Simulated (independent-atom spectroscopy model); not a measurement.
Calculated core-loss signals from Born partial cross sections, each subshell integrated from its own tabulated edge; fine structure, white lines and giant resonances are missing. Listed are K, p, d and f edges from 35 to 3200 eV; where a pair is split by more than 0.35 of the window only the lower edge is given, and overlap of windows is ignored. Conditions: 80 keV beam, collection semi-angle 50 mrad, window 50 eV.

Question: Which composition gives this spectrum?

```tsv
edge (eV)	relative intensity
37	100.0
244	2.4
346	5.8
424	0.53
532	2.8
1809	0.088
2281	0.025
```

In this model the signal per atom, relative to the largest, is 1.00 for the peak at 37, 0.0578 for the peak at 346, 0.00712 for the peak at 532.

A. Ca₂W₃O₈
B. CaWO₃
C. CaWO₄
D. CaW₂O₆

Answer: C. Assignments: 37 W O2,3, 244 W N4,5, 346 Ca L2,3, 424 W N3, 532 O K, 1809 W M5, 2281 W M3. Intensity over signal per atom gives W 100.0/1.00 ≈ 100, Ca 5.8/0.0578 ≈ 100, O 2.8/0.00712 ≈ 400, in the ratio 1 : 1 : 4.
